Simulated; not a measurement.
**Computed properties of LiNbO3**

LiNbO3:
```xyz
10
Lattice="2.5949 1.4981 4.6722 -2.5949 1.4981 4.6722 0.0000 -2.9963 4.6722" Properties=species:S:1:pos:R:3 pbc="T T T"
Li     0.0000     0.0000    10.0825
Li     0.0000     0.0000     3.0742
Nb     0.0000     0.0000     0.0061
Nb     0.0000     0.0000     7.0144
O     -0.6427     1.4588     8.4714
O      1.5847    -0.1728     8.4714
O     -0.9420    -1.2860     8.4714
O     -1.6529     0.2121     6.1353
O      0.6427    -1.5375     6.1353
O      1.0101     1.3254     6.1353
```

Space group R3c (No. 161); conventional cell a = 5.190 Å, b = 5.190 Å, c = 14.017 Å, α = 90.00°, β = 90.00°, γ = 120.00°.

Method: PBE in a plane-wave PAW code. The cell and atoms are relaxed at this level. Other levels are named where they apply.

**Cell and energy**

```json
{
  "volume_per_atom": "10.90 Å³",
  "density": "4.51 g/cm³",
  "Formation energy from the elements (no fitted shifts)": "-247 kJ/mol-atom"
}
```

**Electronic structure**

```json
{
 "band_gap": "3.54 eV (indirect)",
 "valence_band_maximum": "on the Γ–T line, 25 % of the way from Γ",
 "conduction_band_minimum": "on the S2–F line, 10 % of the way from S2 (k = 0.000, 0.380, -0.380 in fractions of the reciprocal vectors) (6 equivalent valleys)",
 "smallest_direct_gap_on_the_standard_path": "3.59 eV",
 "electron_effective_mass": "0.64, 1.0, 8.6 mₑ (principal values)",
 "Gap with spin–orbit coupling": "3.50 eV"
}
```

**Mechanics**

```json
{
 "Bulk modulus (Birch–Murnaghan fit)": "97.9 GPa",
 "Pressure derivative B′": "6.3"
}
```

The PBE relaxation kept the symmetry of its start. No spin polarisation was allowed. The references are the lowest solids computed at this level, not always the standard phases (solids in place of the gases). Scalar-relativistic: spin–orbit coupling is off unless named, which matters more the heavier the elements.

Potentials: the earlier of the program's two PAW sets.
